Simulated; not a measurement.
A decomposition energy, worked out: Y2AlN3

All numbers below come from DFT PBE, scalar-relativistic, plane waves, PAW. All cells share a 420 eV cutoff and Γ-centred k meshes spaced at most about 0.3 Å⁻¹ (2π included). No spin polarisation.

The zero of energy is the elements' standard structures at the same level (N₂ as a molecule); no fitted shifts are applied.

These are static total energies at zero pressure.

A trial structure of Y2AlN3 (reached from: Y and Al ordered on wurtzite sites; relaxed: space group P6_3mc (No. 186), a = 3.636 Å, c = 16.536 Å) has a formation energy of -1.272 eV/atom. At its composition the lowest mixture among the elements and 8 reference phases computed alike (others may be missing) consists of these:

```
       phase         source  ΔE_f (eV/atom)
AlN (P6_3mc)            COD          -1.368
  YN (Fm-3m)  textbook type          -1.699
```

Task: Write the balanced decomposition and find its energy per atom, per formula unit and per mole of formula units.

Result: Balancing Y, Al and N gives Y2AlN3 → AlN + 2 YN. The left side holds 6 atoms, and the products take 2/6 (AlN) and 4/6 (YN) of them. The mixture therefore lies at 2/6 × (-1.368) + 4/6 × (-1.699) = -1.589 eV/atom. The reaction energy is -1.589 − (-1.272) = -0.317 eV/atom. Times 6 atoms that is -1.902 eV per Y2AlN3, and times 96.485 it is -184 kJ per mole of Y2AlN3. Decomposition is downhill, so the trial structure is unstable against this mixture.
